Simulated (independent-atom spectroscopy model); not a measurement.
## Angle-resolved photoemission from 21 nm Ta on Si

Calculated: angle-resolved photoelectron peak ratio of a uniform film on a substrate, with effective attenuation lengths from TPP-2M inelastic mean free paths (nominal band gaps) corrected for elastic scattering by the single-scattering albedo, Dirac-Hartree-Slater cross sections, magic-angle geometry in the dipole approximation. Angles are from the surface normal. Film Ta (16.35 g/cm³) on Si (2.33 g/cm³), photon energy 9251.7 eV, peaks Ta 3p3/2 (film) and Si 1s (substrate).

Attenuation lengths: 6.75 nm for the film peak in the film, 7.06 nm for the substrate peak in the film and 12.1 nm in the substrate.

The ratio is R = R∞·[1 − exp(−d/(L_f cos θ))]/exp(−d/(L_s cos θ)), with L_f and L_s the first two lengths and R∞ = 2.813 the ratio of the bulk signals, which holds the third.

| emission angle (°) | film/substrate ratio |
| --- | --- |
| 0 | 52.7 |
| 10 | 55.3 |
| 20 | 64.3 |
| 30 | 85.0 |
| 40 | 135 |
| 45 | 187 |
| 50 | 286 |
